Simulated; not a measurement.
The relaxed structure here is a generated cell of SnS2: the first start was made by a random draw of sites in a space group, and the end was not matched to a known phase here, so it may be hypothetical. Known forms of SnS2 include space group No. 164.

One stationary structure of SnS2. These are PBEsol (plane waves to 420 eV, PAW, scalar-relativistic) values and carry that method's errors.

```xyz
3
Lattice="-2.7183 2.7183 2.3854 2.7183 -2.7183 2.3854 2.7183 2.7183 -2.3854" Properties=species:S:1:pos:R:3 pbc="T T T"
S      2.7183     0.0000     0.0000
S      0.0000     2.7183     0.0000
Sn     0.0000     0.0000     2.3854
```

Problem. Determine the symmetry and give the standard cell with its independent sites.

Solution. Space group I4/mmm (No. 139); a = 5.4366 Å, b = 5.4366 Å, c = 4.7708 Å, α = 90.00°, β = 90.00°, γ = 90.00°

| atom | site | symmetry | x | y | z |
|---|---|---|---|---|---|
| S | 4c | mmm. | 0.0000 | 0.5000 | 0.0000 |
| Sn | 2b | 4/mmm | 0.0000 | 0.0000 | 0.5000 |

Problem. Give the shortest distances between elements (the closest pairs, up to four, under 3.6 Å).

Solution. S–S 2.39 Å; S–Sn 2.72 Å.

The volume per atom is 23.50 Å³ and the density comes out as 4.31 g/cm³. The band gap is no gap (metallic) and the density of states at the Fermi level comes out as about 0.38 states/eV/atom (0.05 eV Fermi–Dirac broadening, 13×13×13 k-mesh).

No spin polarisation in the result.

The run could not lose the symmetry of its start, so the end can be a saddle point.

All atoms sit on sites fixed by symmetry, so only the cell could relax.
